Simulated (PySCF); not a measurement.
**What different calculations give for CH6Zr (SMILES [CH3][ZrH3])**

**Molecular properties.** Dipole moment: 0.90 D (HF/def2-TZVPD, PySCF) [1]. Dipole moment: 1.13 D (PBE/def2-TZVPD, PySCF) [1]. Highest occupied level: -11.20 eV (HF/def2-TZVPD, PySCF) [1]. Highest occupied level: -6.82 eV (PBE/def2-TZVPD, PySCF) [1]. Mean static polarisability: 60.5 bohr³ (HF/def2-TZVPD, PySCF) [1]. Mean static polarisability: 70.0 bohr³ (PBE/def2-TZVPD, PySCF) [1]. Orbital gap: 12.33 eV (HF/def2-TZVPD, PySCF) [1]. Orbital gap: 3.83 eV (PBE/def2-TZVPD, PySCF) [1].

[1] gas phase, geometry B3LYP-D3(BJ)/def2-TZVP.

Levels differ between rows, so values are not all on one footing.
